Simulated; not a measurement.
Question: Free-standing sheets of PtS2, 1T layer and VAs4Si2, MA2Z4 (prismatic core, outer Z over the empty site)-type layer are relaxed with PBE (plane waves, PAW). Aligned at the vacuum level, what band offsets and what type of junction result?

Answer: PtS2: VBM -6.36, CBM -4.60 eV; VAs4Si2: VBM -4.98, CBM -4.78 eV. Valence offset 1.38 eV (VAs4Si2 higher), conduction offset 0.18 eV (VAs4Si2 lower): type I (straddling).

Mismatch of the primitive lattice constants: 3.575 against 3.642 Å, 1.8 %.

Natural alignment of Kohn–Sham levels: no interface dipole, strain or quasiparticle shift.

Spin orders computed, not proven ground states: VAs4Si2, MA2Z4 (prismatic core, outer Z over the empty site)-type layer ferromagnetic. All cells were relaxed under the symmetry of their starts (and spin orders); stability against distortions was not tested throughout. Rows with no word on spin ran without spin polarisation. Scalar-relativistic: spin–orbit coupling is off unless named, which matters more the heavier the elements. Constructed layers (a layer type filled with these elements): VAs4Si2, MA2Z4 (prismatic core, outer Z over the empty site)-type layer.

Potentials: the later of the program's two PAW sets.

Edges and masses are those of Kohn–Sham bands, whose gap is no quasiparticle gap.
